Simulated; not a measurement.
Relaxed-ion elastic tensor of MgGa₂O₄ (spinel, Fd-3m) in GPa (Voigt order), PBEsol (plane waves, PAW); density 5.18 g/cm³, 10.43 Å³ per atom.

```csv
,1,2,3,4,5,6
1,235,145,145,0.0,0.0,0.0
2,145,235,145,0.0,0.0,0.0
3,145,145,235,0.0,0.0,0.0
4,0.0,0.0,0.0,112,0.0,0.0
5,0.0,0.0,0.0,0.0,112,0.0
6,0.0,0.0,0.0,0.0,0.0,112
```

### Question
Is the crystal mechanically stable?

### Answer
Yes: the smallest eigenvalue of C is 90.1 GPa.

### Question
Work out the Voigt, Reuss and Hill averages.

### Answer
K_V = 175, K_R = 175, K_H = 175; G_V = 85.3, G_R = 70.3, G_H = 77.8 GPa.

### Question
Give Young's modulus, Poisson's ratio, Pugh's ratio and the universal anisotropy index.

### Answer
E = 9KG/(3K + G) = 203 GPa; ν = 0.31; K/G = 2.25 (ductile by the Pugh limit of 1.75); A_U = 5G_V/G_R + K_V/K_R − 6 = 1.07.

### Question
Estimate the sound speeds and the Debye temperature.

### Answer
v_l = √((K + 4G/3)/ρ) = 7340 m/s, v_t = √(G/ρ) = 3880 m/s, mean 4330 m/s; Θ = (h/k)(3n/4πV)^(1/3) v_m = 590 K.

### Question
Give the Zener ratio and Young's modulus along [100], [110] and [111].

### Answer
A = 2C44/(C11 − C12) = 2.49; 1/E = S11 − 2(S11 − S12 − S44/2)Γ with Γ = 0, 1/4, 1/3 gives 125, 212, 277 GPa.

The PBEsol relaxation kept the symmetry of its start; of distortions, only those at the zone centre were tested.

Potentials: the later of the program's two PAW sets.
